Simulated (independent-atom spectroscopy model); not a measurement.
**Cr₃GeN: photoelectron survey**

Material: Cr₃GeN, density 6.951 g/cm³ (from a cell in the Crystallography Open Database). Simulated survey. Each area is atoms × Dirac-Hartree-Slater cross section × dipole angular factor (unpolarised light) × TPP-2M mean free path, with flat transmission and tabulated elemental binding energies, so there are no chemical shifts. The TPP-2M gap parameter is set to 0, which shortens the paths if the solid is an insulator. Listed are full shells bound by more than 14 eV, with kinetic energy above 150 eV and area above 1 % of the strongest (a doublet is listed only if both partners pass the cuts on binding and kinetic energy, and then whole if its stronger partner passes 1 %); Auger lines and the 2s levels of N, O and F are left out, and shallow levels are bands in real solids.

Conditions: photon energy 1253.6 eV, 54.7° between source and analyser.

| binding energy (eV) | assignment | relative intensity |
| --- | --- | --- |
| 29.2 | Ge 3d5/2 | 6.3 |
| 29.8 | Ge 3d3/2 | 4.3 |
| 42.2 | Cr 3p | 22.8 |
| 74.1 | Cr 3s | 10.2 |
| 120.8 | Ge 3p3/2 | 14.0 |
| 124.9 | Ge 3p1/2 | 7.2 |
| 180.1 | Ge 3s | 6.4 |
| 401.6 | N 1s | 9.3 |
| 574.1 | Cr 2p3/2 | 100.0 |
| 583.8 | Cr 2p1/2 | 51.1 |
| 696.0 | Cr 2s | 38.4 |
